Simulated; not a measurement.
# Two-dimensional Nb2OSTe, first-principles data

Nb2OSTe:
```yaml
crystal:
  lattice:
    - [4.08969, 0.00000, 0.00000]
    - [0.00000, 4.08969, 0.00000]
    - [0.00000, 0.00000, 34.00000]
  atoms:
    - { symbol: O, position: [0.00000, 0.00000, 0.47768] }
    - { symbol: Nb, position: [0.50000, 0.00000, 0.49381] }
    - { symbol: Nb, position: [0.00000, 0.50000, 0.49381] }
    - { symbol: Te, position: [0.50000, 0.50000, 0.55340] }
    - { symbol: S, position: [0.50000, 0.50000, 0.44660] }
```
The layer is periodic in x and y and isolated along z.

Method: plane-wave PAW PBE. Lattice and atoms are relaxed at this level; other levels are named.

### Structure

| Quantity | Result |
|---|---|
| In-plane lattice | a = 4.090 Å |
| Distance between the outermost nuclei | 3.63 Å |

### Electronic structure

| Item | Value |
|---|---|
| Electronic character | metallic |
| Work function | 4.19 from the upper, 5.15 eV from the lower vacuum level |
| Step of the vacuum level across the layer | 0.96 eV |
| Gap with spin–orbit coupling | none |

### Phonons

| Property | Value |
|---|---|
| Highest zone-centre frequency | 490 cm^-1 |
| Dynamical stability at Γ | no clearly imaginary mode |

Space group P4mm (V2Se2O-type). The layer was typed in or built on a layer type; whether it exists free-standing was not checked. The PBE relaxation kept the symmetry of its start. The workflow began spin-polarised and lost its moments. As this level gives no gap, phonon frequencies hold no LO–TO term and depend on the k-mesh and smearing (Fermi–Dirac, 0.1 eV here). Scalar-relativistic: spin–orbit coupling is off unless named, which matters more the heavier the elements.

Potentials: the later of the program's two PAW sets.
